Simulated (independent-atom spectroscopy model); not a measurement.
Calculated for a thin film: kinematic factor at the mean atomic weight, Rutherford cross section in the laboratory frame with L'Ecuyer screening, area = atoms × cross section. Energy loss, isotope splitting and nuclear resonances are left out, resolution is ideal, and atoms about as light as the ion give no peak. Conditions: 0.3 MeV ¹H ions, scattering angle 160°.

Question: Which composition gives this spectrum?

| energy (keV) | relative intensity |
| --- | --- |
| 261.0 | 15.3 |
| 288.8 | 51.8 |
| 292.4 | 100.0 |

In this model the signal per atom, relative to the largest, is 0.0511 for the peak at 261.0, 0.518 for the peak at 288.8, 1.00 for the peak at 292.4.

A. EuSi₃Rh
B. EuSi₂Rh₂
C. Eu₂Si₃Rh
D. Eu₂Si₃Rh₂

Answer: A. Assignments: 261.0 Si, 288.8 Rh, 292.4 Eu. Intensity over signal per atom gives Si 15.3/0.0511 ≈ 300, Rh 51.8/0.518 ≈ 100, Eu 100.0/1.00 ≈ 100, in the ratio 3 : 1 : 1.
